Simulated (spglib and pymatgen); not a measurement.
# CaHCl: one structure

An unreduced description of a crystal follows.

```
CELL_PARAMETERS angstrom
     -7.01152     2.35825     4.69682
     -1.37854    -1.01036     8.59428
      2.36980     2.82587    -0.98263
ATOMIC_POSITIONS crystal
  Ca 0.49436 0.51125 0.43412
  Ca 0.55228 0.06917 0.54996
  Ca 0.99436 0.01125 0.43412
  Ca 0.05228 0.56917 0.54996
  Cl 0.22474 0.24163 0.89488
  Cl 0.82190 0.33879 0.08920
  Cl 0.72474 0.74163 0.89488
  Cl 0.32190 0.83879 0.08920
  H  0.89832 0.91521 0.74204
  H  0.64832 0.16521 0.24204
  H  0.14832 0.66521 0.24204
  H  0.39832 0.41521 0.74204
```

Q: What is the symmetry of this crystal? Give space group, standard cell and sites.

A: Tetragonal, point group 4/mmm, Pearson symbol tP6; the primitive cell holds 6 atoms. Sites, in one of the equivalent choices of origin:

Space group P4/nmm, origin choice 1 (No. 129); a = 3.817 Å, b = 3.817 Å, c = 6.903 Å, α = 90.00°, β = 90.00°, γ = 90.00°

```tsv
atom	site	symmetry	x	y	z
Ca	2c	4mm	0.5000	0.0000	0.1921
H	2a	-4m2	0.0000	0.0000	0.0000
Cl	2c	4mm	0.0000	0.5000	0.3472
```

Structure: Materials Project mp-23859, relaxed with DFT. Worked out with spglib and pymatgen to 0.01 Å.
